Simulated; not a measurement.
SnSe2 (CdI2 type, P-3m1), a = b = 3.829 Å, c = 6.285 Å, α = β = 90.00°, γ = 120.00°.

Relaxed with r²SCAN+D4.

### Question
Decompose the optical modes at the zone centre into irreducible representations, and say which are infrared and Raman allowed.

### Answer
Point group -3m: Γ_opt = A1g + A2u + Eg + Eu. Infrared: A2u, Eu. Raman: A1g, Eg.

### Question
Assign frequencies (DFPT, r²SCAN+D4 in a plane-wave PAW code; without the LO–TO term).

### Answer
Eg 121, Eu 147, A1g 190, A2u 251 cm⁻¹.

Symmetry was held in the r²SCAN+D4 relaxation; of distortions, only those at the zone centre were tested. Spin–orbit coupling is left out wherever it is not named.

Potentials: the later of the program's two PAW sets.
